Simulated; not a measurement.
BeTe:
```yaml
crystal:
  lattice:
    - [0.00000, 2.77722, 2.77722]
    - [2.77722, 0.00000, 2.77722]
    - [2.77722, 2.77722, 0.00000]
  atoms:
    - { symbol: Be, position: [0.00000, 0.00000, 0.00000] }
    - { symbol: Te, position: [0.25000, 0.25000, 0.25000] }
```

Tensor components refer to the Cartesian frame of this cell.

Question: Give the proper piezoelectric stress tensor with relaxed ions from LDA in a plane-wave PAW code.

Answer: In C/m², rows x, y, z, Voigt columns; mesh uncertainty up to 0.00.
```
 0.00   0.00   0.00  -0.17   0.00   0.00
 0.00   0.00   0.00   0.00  -0.17   0.00
 0.00   0.00   0.00   0.00   0.00  -0.17
```

The elastic tensor of the same run (GPa):

```
 106  42.8  42.8   0.0   0.0   0.0
42.8   106  42.8   0.0   0.0   0.0
42.8  42.8   106   0.0   0.0   0.0
 0.0   0.0   0.0  53.3   0.0   0.0
 0.0   0.0   0.0   0.0  53.3   0.0
 0.0   0.0   0.0   0.0   0.0  53.3
```

Question: Convert to strain constants d = e·S.

Answer: In pC/N:
```
 0.0   0.0   0.0  -3.2   0.0   0.0
 0.0   0.0   0.0   0.0  -3.2   0.0
 0.0   0.0   0.0   0.0   0.0  -3.2
```

Space group F-43m (zinc blende). The cell was relaxed with LDA under the symmetry of its start. Signs of piezoelectric constants follow the polarity of the cell as given. Spin–orbit coupling is left out wherever it is not named.

Potentials: the earlier of the program's two PAW sets. The files were generated under PBE; for other functionals the program regenerates the frozen cores, and for LDA and PBEsol the local potential too.
